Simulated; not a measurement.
A relaxed structure of TiSi$_{2}$. Space group Cmcm (No. 63). Calculation: r2SCAN (plane waves to 500 eV, PAW, scalar-relativistic).

Space group Cmcm (No. 63); a = 3.3951 Å, b = 8.9694 Å, c = 5.8447 Å, α = β = γ = 90.00°

```tsv
atom	site	symmetry	x	y	z
Ti	4c	m2m	0.0000	0.0626	0.7500
Si	8f	m..	0.0000	0.6506	0.0520
```
(The calculation used a cell of 6 atoms; values per cell refer to that cell.)

```yaml
volume_per_atom: 14.83 Å³
density: 3.88 g/cm³
band_gap: zero (metallic)
Density of states at the Fermi level: about 0.35 states/eV/atom (0.05 eV Fermi–Dirac broadening, 15×15×8 k-mesh)
shortest_distances: Si–Si 2.31 Å; Si–Ti 2.57 Å; Ti–Ti 3.13 Å
k-mesh: 15×15×8
```

Band energies at high-symmetry points (eV from the Fermi level; labels of this space group; no spin-orbit coupling), from −5 eV up to 2.4 eV:

```
point                                                        energies
-----  --------------------------------------------------------------
Γ      -4.40 -3.15 -2.88 -2.19 -1.45 -0.76 -0.53 -0.47 0.51 0.58 2.21
Y         -4.94 -1.25 -1.11 -0.82 -0.69 0.57 0.73 0.85 1.22 1.65 1.73
C0           -4.49 -3.94 -3.42 -1.65 -1.53 -1.27 -0.63 0.11 1.44 2.32
Σ0           -4.49 -3.94 -3.42 -1.65 -1.53 -1.27 -0.63 0.11 1.44 2.32
Z           -4.61 -4.61 -2.48 -2.48 -1.17 -1.17 -0.68 -0.68 0.89 0.89
A0            -2.88 -2.88 -1.40 -1.40 -0.79 -0.79 0.90 0.90 2.06 2.06
E0            -2.88 -2.88 -1.40 -1.40 -0.79 -0.79 0.90 0.90 2.06 2.06
T           -2.65 -2.65 -1.51 -1.51 -1.10 -1.10 -0.46 -0.46 1.00 1.00
```

No spin polarisation in the result.

The run could not lose the symmetry of its start.

It was reached from a disturbed copy of a P6/mmm (No. 191) cell, against which it lies -0.38 eV/atom.

The first start was generated by placing the elements on the sites of a structure type. Materials Project lists a structure of TiSi2 in the same space group, Cmcm (No. 63); the sites were not compared with it, nor with measured phases.
